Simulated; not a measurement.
SiGe3 (P-4m2), relaxed with PBEsol (plane waves, PAW): a = 3.9665 Å, b = 3.9665 Å, c = 5.5942 Å, α = 90.00°, β = 90.00°, γ = 90.00°.

```
Quantity                         Value
-------------------------------  -----
gap (eV)                          0.22
ΔH_f (eV/atom)                    0.01
B₀ by P(V) fit (GPa)              74.0
electron conductivity mass (mₑ)   0.10
```

The same phase is relaxed and computed with r²SCAN in the same code. What are the cell and these values now?

a = b = 3.9667 Å, c = 5.6001 Å, α = β = γ = 90.00°.

- gap (eV) = 0.56
- ΔH_f (eV/atom) = 0.01
- B₀ by P(V) fit (GPa) = 78.1
- electron conductivity mass (mₑ) = 0.12

Typed or built starts, not in the databases checked: SiGe3, P-4m2 (Si on 1a, Ge on 2g, Ge on 1c). All cells were relaxed under the symmetry of their starts (and spin orders); stability against distortions was not tested throughout. Spin–orbit coupling is left out wherever it is not named.

Potentials: the earlier of the program's two PAW sets. The files were generated under PBE; for other functionals the program regenerates the frozen cores, and for LDA and PBEsol the local potential too.

The program is a plane-wave DFT code.

Formation energies count from the lowest solids of the elements computed at the same level, not from gases.
